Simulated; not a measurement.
## MgAu4Se4Cl4O12 — quadrupolar parameters

The cell is a computed structure from the Materials Project (it need not be an observed phase), taken as it stands.

```yaml
crystal:
  lattice:
    - [4.85217, 0.00000, 0.00000]
    - [0.51828, 10.07073, 0.00000]
    - [0.00684, 1.08150, 11.09284]
  atoms:
    - { symbol: Mg, position: [0.21270, 0.86944, 0.12756] }
    - { symbol: Se, position: [0.72918, 0.83273, 0.32565] }
    - { symbol: Se, position: [0.09420, 0.72577, 0.88166] }
    - { symbol: Se, position: [0.80009, 0.29792, 0.07521] }
    - { symbol: Se, position: [0.36581, 0.15572, 0.72756] }
    - { symbol: Au, position: [0.00243, 0.57776, 0.17072] }
    - { symbol: Au, position: [0.91151, 0.01219, 0.96746] }
    - { symbol: Au, position: [0.99211, 0.41581, 0.80805] }
    - { symbol: Au, position: [0.07721, 0.99214, 0.51475] }
    - { symbol: Cl, position: [0.31115, 0.49934, 0.67338] }
    - { symbol: Cl, position: [0.74536, 0.47562, 0.32097] }
    - { symbol: Cl, position: [0.30016, 0.17535, 0.43317] }
    - { symbol: Cl, position: [0.85846, 0.80391, 0.59423] }
    - { symbol: O, position: [0.56330, 0.89975, 0.19895] }
    - { symbol: O, position: [0.69445, 0.34864, 0.92867] }
    - { symbol: O, position: [0.01919, 0.74901, 0.25450] }
    - { symbol: O, position: [0.03352, 0.16447, 0.06257] }
    - { symbol: O, position: [0.07195, 0.40668, 0.09388] }
    - { symbol: O, position: [0.82075, 0.83774, 0.89873] }
    - { symbol: O, position: [0.21961, 0.69521, 0.03888] }
    - { symbol: O, position: [0.02691, 0.23401, 0.74847] }
    - { symbol: O, position: [0.92942, 0.96765, 0.34426] }
    - { symbol: O, position: [0.88436, 0.59482, 0.87264] }
    - { symbol: O, position: [0.44901, 0.08461, 0.86477] }
    - { symbol: O, position: [0.22049, 0.00871, 0.68044] }
```

Sites (sets of like atoms) are named by element and the number of their first atom in this list.

The numbers come from a DFT calculation (PBE, plane waves and PAW, scalar-relativistic, 420 eV cutoff, Γ-centred 7×4×3 k-points, Fermi–Dirac smearing 0.05 eV).

C_Q = eQV_zz/h, which is 24.18 MHz for Q = 1 b and V_zz = 10²¹ V/m²; η = (V_xx − V_yy)/V_zz.

²⁵Mg: I = 5/2, Q = 199.4 mb; ¹⁹⁷Au: I = 3/2, Q = 547.0 mb; ³⁵Cl: I = 3/2, Q = -81.12 mb; ¹⁷O: I = 5/2, Q = -25.58 mb. Nuclear quadrupole moments: year-2017 set (Pyykkö).

Question: Give the quadrupolar parameters of the distinct sites.

Answer: 

```tsv
site	atoms (order as listed)	first shell	V_zz (10²¹ V/m²)	η	C_Q (MHz)
Mg	1	3 O at 1.93–2.10 Å; also 4 O at 3.00–3.26 Å	-2.11	0.84	-10.2
Se2	2	3 O at 1.69–1.82 Å	-29.8	0.40	–
Se3	3	3 O at 1.72–1.85 Å	-30.5	0.39	–
Se4	4	3 O at 1.73–1.78 Å	-31.5	0.23	–
Se5	5	3 O at 1.67–1.81 Å	-31.4	0.18	–
Au6	6	3 O at 2.01–2.11 Å, 1 Cl at 2.28 Å	-9.81	0.31	-130
Au7	7	2 O at 2.05–2.06 Å, angle 169°; also 4 O at 2.56–3.23 Å	20.7	0.61	274
Au8	8	3 O at 2.01–2.07 Å, 1 Cl at 2.29 Å; also 1 O at 3.20 Å	-9.75	0.67	-129
Au9	9	2 O at 2.00–2.07 Å, 2 Cl at 2.30–2.32 Å	11.71	0.49	155
Cl10	10	1 Au at 2.29 Å	31.0	0.01	-60.8
Cl11	11	1 Au at 2.28 Å	32.9	0.01	-64.6
Cl12	12	1 Au at 2.30 Å; also 1 Se at 3.28 Å	30.5	0.02	-59.9
Cl13	13	1 Au at 2.32 Å; also 1 Se at 3.04 Å	26.6	0.15	-52.1
O14	14	1 Se at 1.69 Å, 1 Mg at 1.93 Å, angle 133°; also 1 Au at 3.23 Å	13.26	0.05	-8.20
O15	15	1 Se at 1.73 Å, 1 Au at 2.07 Å, angle 117°	13.68	0.89	-8.46
O16	16	1 Se at 1.82 Å, 1 Mg at 2.03 Å, 1 Au at 2.05 Å	13.11	0.96	-8.11
O17	17	1 Se at 1.73 Å, 1 Au at 2.06 Å, angle 118°; also 1 Mg at 3.07 Å	14.30	0.83	-8.84
O18	18	1 Se at 1.78 Å, 1 Au at 2.01 Å, angle 121°; also 1 Au at 3.20 Å	-16.21	0.80	10.0
O19	19	1 Se at 1.72 Å, 1 Au at 2.05 Å, angle 116°; also 1 Mg at 3.23 Å	13.56	0.89	-8.39
O20	20	1 Se at 1.85 Å, 1 Mg at 2.10 Å, 1 Au at 2.11 Å	13.19	0.82	-8.16
O21	21	1 Se at 1.81 Å, 1 Au at 2.01 Å, angle 120°; also 1 Au at 3.22 Å	-16.14	0.84	9.98
O22	22	1 Se at 1.74 Å, 1 Au at 2.07 Å, angle 119°; also 1 Mg at 3.00 Å	13.49	0.79	-8.34
O23	23	1 Se at 1.72 Å, 1 Au at 2.05 Å, angle 126°	14.23	0.77	-8.80
O24	24	1 Se at 1.67 Å; also 2 Au at 2.56–2.95 Å	13.15	0.08	-8.13
O25	25	1 Se at 1.80 Å, 1 Au at 2.00 Å, angle 125°	15.29	0.96	-9.46
```

At Cl10, Cl11, Cl12 and Cl13 V_zz points along its bond to Au (within 3°) in each case. At Se2 and Se4 V_zz stands upright on the plane through its three neighbours (within 11°) in each case. At O14 V_zz points along the shorter of its two bonds, to Se (within 3°).

Se has no stable isotope with a ground-state quadrupole moment in the table, so no C_Q is given.

The largest force is 0.3 eV/Å, so the atoms aren't at the calculated equilibrium and relaxing them would move these values. Spin–orbit coupling is left out, which by the program's warning shifts gradients at and beside heavy atoms such as Au by some per cent, and by up to a factor of two. Where η is near 1 the sign of V_zz means little.

Hardware: 2 threads of Arm Neoverse V2 (aarch64; 8 cores open to the job, memory cap 5.0 GiB, no GPU), a shared host with a load of 0.4 a core. Wall time 6.4 min, CPU time 13 min, peak memory 2.7 GiB.
